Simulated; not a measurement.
Ta2Si:
```xyz
6
Lattice="-3.0968 3.0968 2.5414 3.0968 -3.0968 2.5414 3.0968 3.0968 -2.5414" Properties=species:S:1:pos:R:3 pbc="T T T"
Ta     2.0852     1.0116     2.5414
Ta     1.0116     2.0852     0.0000
Ta    -1.0116     2.0852     2.5414
Ta     4.1083     1.0116     0.0000
Si     0.0000     0.0000     1.2707
Si     0.0000     0.0000     3.8121
```

Relaxed with PBE. Special points in fractions of this cell's reciprocal vectors: Γ (0.000, 0.000, 0.000); X (0.000, 0.000, 0.500); M (-0.500, 0.500, 0.500); Z (0.418, 0.418, -0.418); Z0 (-0.418, 0.582, 0.418); P (0.250, 0.250, 0.250); N (0.000, 0.500, 0.000).

Q: List the band energies nearest the Fermi level at these points for DFT-PBE with PAW potentials.

A: In eV from the Fermi level; about four levels below and three above (degenerate sets whole), none deeper than 8.9 eV; points with the same levels are listed once.

| k | below | above |
|---|---|---|
| Γ | -2.49 -2.49 -2.46 -2.01 | 0.20 0.20 0.89 |
| X | -2.17 -1.96 -1.46 -0.19 | 0.02 0.08 0.64 |
| M | -1.02 -0.99 -0.99 -0.21 | 0.24 0.70 0.70 |
| Z | -0.93 -0.93 -0.65 -0.31 | 0.42 0.42 0.90 |
| P | -1.88 -1.88 -1.10 -1.10 | 0.73 0.73 1.78 1.78 |
| N | -1.94 -1.94 -1.08 -1.08 | 0.68 0.68 1.85 1.85 |

Space group I4/mcm. The first step of the workflow began from a Materials Project structure, measured or hypothetical; the Crystallography Open Database copy checked does not list it. Whether it is the stable phase at ambient conditions was not checked. The cell was relaxed with PBE under the symmetry of its start; its stability against distortions is not shown here. The run is not spin-polarised. Spin–orbit coupling is left out wherever it is not named.

Potentials: the earlier of the program's two PAW sets.
